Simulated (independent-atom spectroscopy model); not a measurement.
Calculated: specular X-ray reflectivity by Parratt recursion with Névot-Croce roughness and Henke factors; no beam divergence or background; θ is the grazing angle of incidence, not 2θ. Photon energy 10000 eV (λ = 1.2398 Å).

Question: A film of Ru lies on InP (density 4.81 g/cm³, roughness 0.89 nm). What thickness, density and surface roughness give this curve?

(θ (°), log₁₀ R): (0.070, -0.01), (0.090, -0.01), (0.110, -0.01), (0.130, -0.02), (0.150, -0.02), (0.170, -0.02), (0.190, -0.03), (0.210, -0.03), (0.230, -0.04), (0.250, -0.04), (0.270, -0.05), (0.290, -0.06), (0.310, -0.08), (0.330, -0.11), (0.350, -0.19), (0.370, -0.56), (0.390, -0.64), (0.410, -1.15), (0.430, -0.93), (0.450, -1.22), (0.470, -1.59), (0.490, -1.29), (0.510, -1.42), (0.530, -1.92), (0.550, -1.77), (0.570, -1.61), (0.590, -1.83), (0.610, -2.25), (0.630, -2.05), (0.650, -1.90), (0.670, -2.08), (0.690, -2.46), (0.710, -2.37), (0.730, -2.18), (0.750, -2.26), (0.770, -2.57), (0.790, -2.68), (0.810, -2.47), (0.830, -2.44), (0.850, -2.63), (0.870, -2.88), (0.890, -2.78), (0.910, -2.65), (0.930, -2.72), (0.950, -2.94), (0.970, -3.03), (0.990, -2.90), (1.010, -2.86), (1.030, -2.98), (1.050, -3.16)

Answer: The curve was made with thickness 35.7 nm, density 10.76 g/cm³ and roughness 0.13 nm. In a fit the fringe spacing fixes the thickness, the fringe contrast, and the critical angle where the film's is the higher one, the density, and the decay at high angle the roughness. Three successive clear minima on this grid, from 0.79° to 0.97°, give λ/(2Δsin θ) ≈ 39 nm without a refraction correction.
